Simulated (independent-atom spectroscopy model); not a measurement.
Te₂Au: microprobe k-ratios

Material: Te₂Au, density 9.356 g/cm³ (from a cell in the Crystallography Open Database). Simulated microprobe data: single-scattering Monte Carlo (8000 tracks, Dirac elastic cross sections, Joy-Luo stopping), k-ratios against notional pure-element standards, absorption on the way out, no fluorescence or Coster-Kronig feeding. H to Be give no line.

Input settings:

```yaml
task: "epma"
elements: ["Te", "Au"]
counts: [2, 1]
density: 9.356   # g/cm^3
beam_energy: 10.0   # keV
take_off_angle: 40   # deg
```

Beam 10 keV at normal incidence, take-off angle 40°.

```csv
line,mass share (%),k-ratio,k / mass fraction,escaping fraction,mean depth (nm)
Te Lα,56.4,0.558,0.99,0.91,83
Au Mα,43.6,0.400,0.92,0.83,98
```

Run: 0.29 s of CPU time on 1 thread of Intel(R) Xeon(R) Processor @ 2.60GHz (shared host), peak memory 0.87 GiB. The time includes the standards where they had not yet been cached.
